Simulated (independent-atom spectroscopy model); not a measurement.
Peak areas are calculated for a homogeneous solid (computed cross sections, dipole angular factors, TPP-2M paths, tabulated binding energies of the elements, no chemical shifts). The TPP-2M gap parameter is set to 0, which shortens the paths if the solid is an insulator. Listed are full shells bound by more than 14 eV, with kinetic energy above 150 eV and area above 1 % of the strongest (a doublet is listed only if both partners pass the cuts on binding and kinetic energy, and then whole if its stronger partner passes 1 %); Auger lines and the 2s levels of N, O and F are left out, and shallow levels are bands in real solids. Conditions: photon energy 1486.7 eV, 54.7° between source and analyser; density 7.961 g/cm³.

Task: Which composition gives this spectrum?

```
binding energy (eV)  relative intensity
               16.8                 3.1
               19.3                 1.5
               34.3                 1.6
               73.5                 2.7
               94.6                 1.1
              102.5                24.4
              105.3                16.9
              117.8                24.3
              122.2                19.1
              136.0                 1.1
              196.0                17.5
              205.8                 8.4
              274.7                 6.9
              385.0                22.6
              405.7                15.2
              609.5                 9.5
              720.5                 2.9
              836.0               100.0
              846.2                 2.4
              853.0                67.9
             1128.0                30.0
             1209.0                11.6
```

In this model the signal per atom, relative to the largest, is 1.00 for the peak at 836.0, 0.730 for the peak at 117.8.

A. La₃Tl
B. La₃Tl₅
C. La₅Tl₃
D. LaTl₃

Result: A. Assignments: 16.8 La 5p3/2, 19.3 La 5p1/2, 34.3 La 5s, 73.5 Tl 5p3/2, 94.6 Tl 5p1/2, 102.5 La 4d5/2, 105.3 La 4d3/2, 117.8 Tl 4f7/2, 122.2 Tl 4f5/2, 136.0 Tl 5s, 196.0 La 4p3/2, 205.8 La 4p1/2, 274.7 La 4s, 385.0 Tl 4d5/2, 405.7 Tl 4d3/2, 609.5 Tl 4p3/2, 720.5 Tl 4p1/2, 836.0 La 3d5/2, 846.2 Tl 4s, 853.0 La 3d3/2, 1128.0 La 3p3/2, 1209.0 La 3p1/2. Intensity over signal per atom gives La 100.0/1.00 ≈ 100, Tl 24.3/0.730 ≈ 33, in the ratio 3 : 1.
